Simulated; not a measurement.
HfTe (CsCl type, Pm-3m) at seven volumes, DFT-PBEsol with PAW potentials, scaled uniformly. One row is withheld.

```csv
V (Å³/atom),P (GPa)
19.405,?
20.045,8.45
20.685,3.88
21.325,0.00
21.964,-3.30
22.604,-6.10
23.244,-8.47
```

Q: Fit the shown pressures and predict the withheld one.

A: P = (3/2)B₀(x^(7/2) − x^(5/2))[1 + (3/4)(B′ − 4)(x − 1)] with x = (V₀/V)^(2/3). Least squares on the six rows gives V₀ = 21.324 Å³/atom, B₀ = 119 GPa, B′ = 4.45. At V = 19.405, x = 1.0649 and P = 13.85 GPa. The run itself gave 13.79 GPa.

The cell is a constructed one: a structure type filled with these elements; neither database checked (COD, Materials Project) lists it. Its standing as an ambient phase is unchecked. The PBEsol relaxation kept the symmetry of its start; of distortions, only those at the zone centre were tested. The run is not spin-polarised. Scalar-relativistic: spin–orbit coupling is off unless named, which matters more the heavier the elements.

Potentials: the earlier of the program's two PAW sets. The files were generated under PBE; for other functionals the program regenerates the frozen cores, and for LDA and PBEsol the local potential too.
